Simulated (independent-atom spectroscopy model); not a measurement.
**X-ray reflectivity of Zr / Si / SrTiO₃**

Simulated: specular X-ray reflectivity by Parratt recursion with Névot-Croce roughness and Henke factors; no beam divergence or background; θ is the grazing angle of incidence, not 2θ. Photon energy 8047.8 eV; layers from the top.

```tsv
layer	density (g/cm³)	thickness (nm)	roughness of its top (nm)
Zr	6.13	11.8	0.42
Si	2.04	51.9	0.73
SrTiO₃	5.12	substrate	0.65
```

(θ (°), log₁₀ R): (0.070, -0.01), (0.090, -0.01), (0.110, -0.02), (0.130, -0.02), (0.150, -0.03), (0.170, -0.03), (0.190, -0.04), (0.210, -0.05), (0.230, -0.05), (0.250, -0.22), (0.270, -0.08), (0.290, -0.41), (0.310, -0.11), (0.330, -0.34), (0.350, -0.36), (0.370, -0.38), (0.390, -0.79), (0.410, -0.84), (0.430, -0.91), (0.450, -1.68), (0.470, -1.73), (0.490, -1.78), (0.510, -3.77), (0.530, -1.84), (0.550, -1.94), (0.570, -2.29), (0.590, -1.70), (0.610, -1.70), (0.630, -2.11), (0.650, -1.91), (0.670, -1.79), (0.690, -2.15), (0.710, -2.44), (0.730, -2.18), (0.750, -2.41), (0.770, -3.37), (0.790, -2.83), (0.810, -2.91), (0.830, -4.43), (0.850, -2.94), (0.870, -2.85), (0.890, -3.37), (0.910, -2.86), (0.930, -2.62), (0.950, -2.89), (0.970, -3.03), (0.990, -2.71), (1.010, -2.78), (1.030, -3.22), (1.050, -3.11), (1.070, -2.98), (1.090, -3.38), (1.110, -3.84), (1.130, -3.43), (1.150, -3.66), (1.170, -4.57), (1.190, -3.67), (1.210, -3.66), (1.230, -4.17), (1.250, -3.63)

The reflectivity stays below one half from 0.33° on. Away from its ends the grid shows 14 minima deeper than 0.02 in log₁₀ R, and log₁₀ R is -3.6 at 1.25°. Above the critical angle this step would barely resolve the fastest fringes.
